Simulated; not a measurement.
Computed with an electronic-structure code, DFT PBE, scalar-relativistic, plane waves, PAW. Settings: cutoff 420 eV, Γ-centred meshes no coarser than 0.19 Å⁻¹ for metals and 0.3 Å⁻¹ for insulators (2π included), Gaussian smearing.

Temperature and zero-point effects are left out. Larger cells and other orderings weren't all tried, so the list isn't exhaustive. The k mesh leaves about 4 meV/atom of noise in metals. No run is spin-polarised.

(1) Order these relaxed structures of CsSe₂ by energy, lowest first, with the energy over the lowest of them.
A.

```
Cs Se
1.0
     0.00000    4.44366    4.44366
     4.44366    0.00000    4.44366
     4.44366    4.44366    0.00000
Cs Se
2 4
Cartesian
  4.4437 4.4437 4.4437
  6.6655 6.6655 6.6655
  1.1109 1.1109 1.1109
  1.1109 3.3327 3.3327
  3.3327 3.3327 1.1109
  3.3327 1.1109 3.3327
```

B.

```
Cs Se
1.0
     4.02659    0.00000    0.00000
     0.00000    4.02659    0.00000
     0.00000    0.00000   12.33917
Cs Se
2 4
Direct
  0.50000 0.00000 0.24340
  0.00000 0.50000 0.75660
  0.00000 0.00000 0.00000
  0.50000 0.50000 0.00000
  0.50000 0.00000 0.51765
  0.00000 0.50000 0.48235
```

Results:

(1) B (0 meV/atom), A (136 meV/atom).

Timing: 4 of the runs behind this (PBE cell relaxation; inputs of 3 to 6 atoms) needed 33 s to 2.5 min of wall time each, on one thread of various Arm Neoverse and Intel Xeon processors (where recorded). Some hosts were shared, so the times are rough. The program was a development build.
